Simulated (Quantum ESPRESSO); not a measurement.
## Band energies of GeSi

```xyz
4
Lattice="3.9024 0.0000 0.0000 -1.9512 3.3796 0.0000 0.0000 0.0000 6.4341" Properties=species:S:1:pos:R:3 pbc="T T T"
Si     1.9512     1.1265     5.6279
Si     0.0000     2.2530     2.4109
Ge     1.9512     1.1265     3.2189
Ge     0.0000     2.2530     0.0019
```

PBE (stringent potentials; pw.x of Quantum ESPRESSO, ONCV potentials, scalar-relativistic); path ΓMKΓALHA,LM,KH; energies in eV from the valence-band maximum.

```
k (1/Å)  point  band 22  band 23  band 24  band 25  band 26  band 27  band 28  band 29
-------  -----  -------  -------  -------  -------  -------  -------  -------  -------
0.00         Γ    -1.59    -1.59    -0.29     0.00     0.00     0.45     1.54     2.06
0.46              -4.50    -3.60    -2.55    -1.43    -0.92     0.98     2.42     3.10
0.93         M    -6.39    -4.73    -3.17    -2.99    -1.52     0.44     2.03     3.30
1.06              -6.40    -4.72    -3.50    -3.01    -1.91     1.00     2.41     2.66
1.47         K    -7.08    -5.20    -3.62    -3.62    -3.36     1.10     4.82     4.82
1.68              -6.12    -4.84    -4.28    -2.99    -2.88     1.44     3.97     4.21
2.22              -3.55    -2.39    -2.26    -0.81    -0.69     1.73     2.12     2.35
2.54         Γ    -1.59    -1.59    -0.29     0.00     0.00     0.45     1.54     2.06
2.78              -2.17    -1.42    -1.42    -0.36    -0.36     0.66     2.08     2.41
3.03         A    -4.54    -0.97    -0.97    -0.97    -0.97     1.25     1.25     3.11
3.34              -4.74    -2.55    -2.55    -1.50    -1.50     1.86     1.86     3.63
3.85              -7.40    -2.62    -2.62    -2.48    -2.48     0.74     0.74     1.97
3.96         L    -7.59    -2.58    -2.58    -2.51    -2.51     0.71     0.71     1.86
4.39              -7.71    -4.37    -4.37    -2.12    -2.12     1.42     1.42     3.93
4.49         H    -7.77    -4.49    -4.49    -2.09    -2.09     1.42     1.42     3.83
4.85              -6.69    -3.57    -3.57    -2.53    -2.53     1.94     1.94     3.96
5.30              -4.66    -2.30    -2.30    -1.48    -1.48     2.33     2.33     2.84
5.57         A    -4.54    -0.97    -0.97    -0.97    -0.97     1.25     1.25     3.11
5.57         L    -7.59    -2.58    -2.58    -2.51    -2.51     0.71     0.71     1.86
5.67              -7.31    -3.14    -2.74    -2.26    -2.22     0.51     0.81     2.03
6.06         M    -6.39    -4.73    -3.17    -2.99    -1.52     0.44     2.03     3.30
6.06         K    -7.08    -5.20    -3.62    -3.62    -3.36     1.10     4.82     4.82
6.54         H    -7.77    -4.49    -4.49    -2.09    -2.09     1.42     1.42     3.83
```

The PBE gap is 0.44 eV and nearly direct: the edges lie at Γ and M, the smallest direct gap within 0.02 eV of it. Another conduction extremum on the path lies within 0.02 eV, too close to call.

Spin-orbit splittings are left out.

Geometry relaxed with PBEsol.

The structure is a Materials Project entry; no match was found in the copy of COD used, and its stability was not checked.
